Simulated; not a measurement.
TaN in space group P6/mmm (No. 191; Ta on 1a, Ta on 2d, N on 3f), LDA (plane waves, PAW), all energies at zero smearing, with the estimated change up to a 700 eV cutoff added, with one set of potentials and settings (totals compare only within such a set). Cell of 6 atoms (3 Ta, 3 N): -30177.340 eV.

```csv
element,reference phase,E (eV/atom)
Ta,"Im-3m, 1 atoms in the cell",-9683.3646
N,"P4_2/mnm, 4 atoms in the cell",-373.6525
```

Formation energy per atom, worked out: (-30177.340 − 3×(-9683.3646) − 3×(-373.6525))/6 = -1.048 eV/atom (-101 kJ per mol of atoms), at 0 K, without zero-point energy or fitted corrections.

The workflow started from an entry of the Crystallography Open Database (COD), which files this formula under 5 space groups. It is not the phase usual at ambient conditions (space group No. 189). Symmetry was held in the LDA relaxation. At this level the phase is dynamically unstable (imaginary phonons). No spin polarisation was allowed. The references are the lowest solids computed at this level, not always the standard phases (solids in place of the gases). Scalar-relativistic: spin–orbit coupling is off unless named, which matters more the heavier the elements.

Potentials: the earlier of the program's two PAW sets. The files were generated under PBE; for other functionals the program regenerates the frozen cores, and for LDA and PBEsol the local potential too.
